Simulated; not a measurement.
# An input for RbSr2Nb3O10

RbSr2Nb3O10 is taken in the coordinates of a database entry, unrelaxed (space group P4/mmm), 16 atoms in the cell. Forces or pressure are large there, so the entry is far from the computed equilibrium and may be faulty or of a sample under other conditions. Source: COD entry 1526803; the sample's temperature and pressure aren't taken into account, and it need not be the stable phase.

Theory: development build ahead of 0.2.0, DFT, LDA+U, PAW, plane waves, scalar-relativistic.

```yaml
crystal:
  lattice:
    - [3.8944, 0.0, 0.0]
    - [0.0, 3.8944, 0.0]
    - [0.0, 0.0, 15.271]
  atoms:
    - { symbol: O, position: [0.0, 0.5, 0.265] }
    - { symbol: O, position: [0.5, 0.0, 0.265] }
    - { symbol: O, position: [0.0, 0.5, 0.735] }
    - { symbol: O, position: [0.5, 0.0, 0.735] }
    - { symbol: O, position: [0.0, 0.0, 0.4] }
    - { symbol: O, position: [0.0, 0.0, 0.6] }
    - { symbol: Rb, position: [0.5, 0.5, 0.5] }
    - { symbol: O, position: [0.0, 0.5, 0.0] }
    - { symbol: O, position: [0.5, 0.0, 0.0] }
    - { symbol: Nb, position: [0.0, 0.0, 0.0], spin: 1.0 }
    - { symbol: Nb, position: [0.0, 0.0, 0.2887], spin: 1.0 }
    - { symbol: Nb, position: [0.0, 0.0, 0.7113], spin: 1.0 }
    - { symbol: Sr, position: [0.5, 0.5, 0.1461] }
    - { symbol: Sr, position: [0.5, 0.5, 0.8539] }
    - { symbol: O, position: [0.0, 0.0, 0.129] }
    - { symbol: O, position: [0.0, 0.0, 0.871] }
magnetization:
  spin_polarized: true
hamiltonian:
  xc: lda
  pseudopotentials: { kind: paw }
  hubbard: { sites: [{ species: Nb, l: d, u_eff: 1.1 }] }
basis:
  ecutwfc: 420
kpoints:
  mp_grid: { grid: [4, 4, 1] }
scf:
  occupations: { method: fixed }
  lower_state_search: "off"
  max_iter: 100
output:
  forces: true
  stress: true
```

Gaps of semilocal functionals run low against measured ones. Only one magnetic start was run, with no search, so the state need not be the lowest.

The run was started with:
```sh
dft run input.yaml --threads 2 --pin off --max-ram 5120MiB --backend cpu --events-out ev --progress --plain --runs-dir out
```

Machine: 2 threads of Arm Neoverse V2, on a shared host.

Task: Does the program run this input?

Result: No, it refuses it: inconsistent input (scf.occupations.method, magnetization): a σ = 0 step fill (method: fixed, or a smearing width below the step floor) with no hard lock on the total moment puts the same N_el/2 bands in each spin channel, which gives a total moment of zero, but the starting moments sum to +3.0000 μB; make the starting moments (crystal.atoms[].spin / magnetization.per_species / magnetization.initial_magnetization) sum to zero, or set magnetization.spin_locking.lock_magnetization: hard with an even integer magnetization.initial_magnetization, or use a smearing method with a finite width, such as fermi_dirac

Task: What has to change?

Result: The setting at fault is “fixed occupations”: with Fermi–Dirac smearing of 0.05 eV and the automatic number of bands the same cell converges in 16 iterations, non-magnetic, a gap of 1.29 eV on the k-mesh. Changes that cure it: Fermi–Dirac smearing of 0.1 eV (16 iterations, free energy unchanged, zero-width estimate unchanged, forces change by up to 0.001 eV/Å).
